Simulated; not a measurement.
Mn₃Sn:
```cif
data_Mn12Sn4
_chemical_formula_sum 'Mn12 Sn4'
_space_group_name_H-M_alt 'P 1'
_space_group_IT_number 1
_cell_length_a 5.38773
_cell_length_b 5.38773
_cell_length_c 8.50868
_cell_angle_alpha 90.000
_cell_angle_beta 90.000
_cell_angle_gamma 120.000
loop_
_space_group_symop_operation_xyz
  'x, y, z'
loop_
_atom_site_label
_atom_site_type_symbol
_atom_site_fract_x
_atom_site_fract_y
_atom_site_fract_z
_atom_site_occupancy
Mn1 Mn 0.84924 0.69848 0.86949 1
Mn2 Mn 0.15076 0.84924 0.13051 1
Mn3 Mn 0.30152 0.15076 0.86949 1
Mn4 Mn 0.15076 0.30152 0.13051 1
Mn5 Mn 0.84924 0.15076 0.86949 1
Mn6 Mn 0.69848 0.84924 0.13051 1
Sn1 Sn 0.33333 0.66667 0.88131 1
Sn2 Sn 0.66667 0.33333 0.11869 1
Mn7 Mn 0.84924 0.69848 0.36949 1
Mn8 Mn 0.15076 0.84924 0.63051 1
Mn9 Mn 0.30152 0.15076 0.36949 1
Mn10 Mn 0.15076 0.30152 0.63051 1
Mn11 Mn 0.84924 0.15076 0.36949 1
Mn12 Mn 0.69848 0.84924 0.63051 1
Sn3 Sn 0.33333 0.66667 0.38131 1
Sn4 Sn 0.66667 0.33333 0.61869 1
```
The run is spin-polarised.

This is the PBEsol-relaxed structure.

All from DFT-PBEsol with PAW potentials, unless another level is named. Estimate the magnetic order.

antiferromagnetic.

Space group P-3m1. The workflow started from an entry of the Crystallography Open Database (COD) in P6₃/mmc (No. 194); this cell is that structure doubled along c, with its symmetry lowered by the spin order. Whether it is the stable phase at ambient conditions was not checked. Symmetry was held in the PBEsol relaxation, as lowered by the spin order; its stability against distortions is not shown here. Spin order of the final state: antiferromagnetic, chosen from 5 collinear starts compared on coarse meshes (ties went to the first, and starts can fall back to one state), not a proven ground state. Real Mn₃Sn has a non-collinear triangular antiferromagnetic order, which was not tried. The volume moved by -15 % from the start of the relaxation. Its formation energy is positive at this level and in this collinear state. Scalar-relativistic: spin–orbit coupling is off unless named, which matters more the heavier the elements.

Potentials: the later of the program's two PAW sets.
